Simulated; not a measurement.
Relaxed-ion elastic tensor of AlC6 in space group P6/mmm (No. 191; C on 6j, Al on 1b) in GPa (Voigt order), LDA in a plane-wave PAW code; density 2.00 g/cm³, 11.77 Å³ per atom.

```
 662   119  22.5   0.0   0.0   0.0
 119   662  22.5   0.0   0.0   0.0
22.5  22.5  36.5   0.0   0.0   0.0
 0.0   0.0   0.0   2.3   0.0   0.0
 0.0   0.0   0.0   0.0   2.3   0.0
 0.0   0.0   0.0   0.0   0.0   271
```

Problem. Is the crystal mechanically stable?

Solution. Yes: the smallest eigenvalue of C is 2.3 GPa.

Problem. Work out the Voigt and Reuss bounds. Is their mean of use?

Solution. K_V = 188, K_R = 35.9; G_V = 135, G_R = 5.4 GPa. The bounds lie so far apart that a Hill average or a Debye temperature from it would say little.

The start of the workflow was typed in or built on a structure type; neither database checked (COD, Materials Project) lists it. Its standing as an ambient phase is unchecked. The LDA relaxation kept the symmetry of its start; its stability against distortions is not shown here. The volume moved by 19 % from the start of the relaxation. Its formation energy is positive at this level, so the cell may be metastable or incomplete. A crystal of weakly bound units computed without a dispersion correction: the cell and the soft elastic constants depend strongly on that. As this level gives no gap, shear constants depend on the k-mesh and smearing (Fermi–Dirac, 0.1 eV here).

Potentials: the earlier of the program's two PAW sets. The files were generated under PBE; for other functionals the program regenerates the frozen cores, and for LDA and PBEsol the local potential too.
